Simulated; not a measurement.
Input:

CrI₃:
```
CELL_PARAMETERS angstrom
      3.40897     1.96817     6.63974
     -3.40897     1.96817     6.63974
      0.00000    -3.93634     6.63974
ATOMIC_POSITIONS crystal
  Cr 0.33371 0.33371 0.33371
  Cr 0.66629 0.66629 0.66629
  I  0.07623 0.72403 0.43166
  I  0.43166 0.07623 0.72403
  I  0.72403 0.43166 0.07623
  I  0.92377 0.27597 0.56834
  I  0.56834 0.92377 0.27597
  I  0.27597 0.56834 0.92377
```
The run is spin-polarised.

This is the PBEsol-relaxed structure.

Q: All from the unnamed program at the PBEsol level (PAW), unless another level is named. Estimate the magnetic order.

A: ferromagnetic.

Space group R-3. The cell was relaxed with PBEsol under the symmetry of its start. Magnetic state: ferromagnetic, chosen from 4 collinear starts compared on coarse meshes (ties went to the first, and starts can fall back to one state), not a proven ground state. The volume moved by 18 % from the start of the relaxation. No Hubbard U is applied. A crystal of weakly bound layers computed without a dispersion correction: the cell and the soft elastic constants depend strongly on that. Scalar-relativistic: spin–orbit coupling is off unless named, which matters more the heavier the elements.

Potentials: the later of the program's two PAW sets.
